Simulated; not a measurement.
hypothetical WGe2 (fluorite type, space group Fm-3m)

```yaml
crystal:
  lattice:
    - [0.00000, 3.06316, 3.06316]
    - [3.06316, 0.00000, 3.06316]
    - [3.06316, 3.06316, 0.00000]
  atoms:
    - { symbol: W, position: [0.00000, 0.00000, 0.00000] }
    - { symbol: Ge, position: [0.25000, 0.25000, 0.25000] }
    - { symbol: Ge, position: [0.75000, 0.75000, 0.75000] }
```

This relaxed cell (volume V₀) is scaled evenly in all directions, its shape held. Symmetry pins the atoms to their sites.

The numbers are results of PBE (plane waves to 420 eV, PAW, scalar-relativistic), not measurements. k mesh 13×13×13 (Γ-centred), Fermi-Dirac smearing 0.05 eV. E stands for the smeared free energy. Stress and pressure are positive under compression. Spin-orbit coupling is left out, though W is heavy. WGe2 is run without spin polarisation. WGe2 was placed on the fluorite prototype; in this space group it isn't among the measured cells at hand, so it is a hypothetical phase, unless it forms under other conditions. WGe2 was relaxed with its symmetry unable to fall. The zero of ΔE is the relaxed starting cell. The last digit holds for this mesh only.

| V (Å³/atom) | ΔE (meV/atom) |
|---|---|
| 17.245 | 86.1 |
| 17.724 | 46.1 |
| 18.203 | 19.5 |
| 18.682 | 4.6 |
| 19.161 | 0.0 |
| 19.640 | 4.2 |
| 20.119 | 16.2 |
| 20.598 | 34.9 |
| 21.077 | withheld |

Task: Fit a third-order Birch-Murnaghan form (E₀, V₀, B₀, B₀′ free) to the given rows and predict ΔE at V = 21.077.

Result: Least squares on the 8 given rows: ΔE = E₀ + (9V₀B₀/16)·y²·[2 + (B₀′ − 4)y], y = (V₀/V)^(2/3) − 1, with V₀ = 19.162 Å³/atom, B₀ = 118.7 GPa (160.2 GPa = 1 eV/Å³; the term in eV is multiplied by 1000), B₀′ = 4.49, E₀ = -0.02 meV/atom; root-mean-square residual 0.02 meV/atom. At 21.077 the fit gives 59.5 meV/atom; the calculation gives 59.5 meV/atom, the same to the digits shown. For the pressure the fit gives -9.1 GPa against the computed -9.1 GPa.

(Under strain, the slope of the energy per volume gives the stress and its curvature an elastic modulus.)
